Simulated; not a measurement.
SnPt in space group P6/mmm (No. 191; Pt on 3f, Sn on 1a, Sn on 2d), DFT-PBEsol with PAW potentials, all energies at zero smearing, with the estimated change up to a 700 eV cutoff added, with one set of potentials and settings (totals compare only within such a set). Cell of 6 atoms (3 Pt, 3 Sn): -55007.525 eV.

| element | reference phase | E (eV/atom) |
|---|---|---|
| Pt | Fm-3m, 1 atoms in the cell | -12385.3838 |
| Sn | I4_1/amd, 2 atoms in the cell | -5949.8528 |

Formation energy per atom, worked out: (-55007.525 − 3×(-12385.3838) − 3×(-5949.8528))/6 = -0.303 eV/atom (-29 kJ per mol of atoms), at 0 K, without zero-point energy or fitted corrections.

The cell is a constructed one: a structure type filled with these elements; neither database checked (COD, Materials Project) lists it. COD files the formula under space group No. 194. Its standing as an ambient phase is unchecked. The PBEsol relaxation kept the symmetry of its start; its stability against distortions is not shown here. No spin polarisation was allowed. The references are the lowest solids computed at this level, not always the standard phases. Scalar-relativistic: spin–orbit coupling is off unless named, which matters more the heavier the elements.

Potentials: the earlier of the program's two PAW sets. The files were generated under PBE; for other functionals the program regenerates the frozen cores, and for LDA and PBEsol the local potential too.
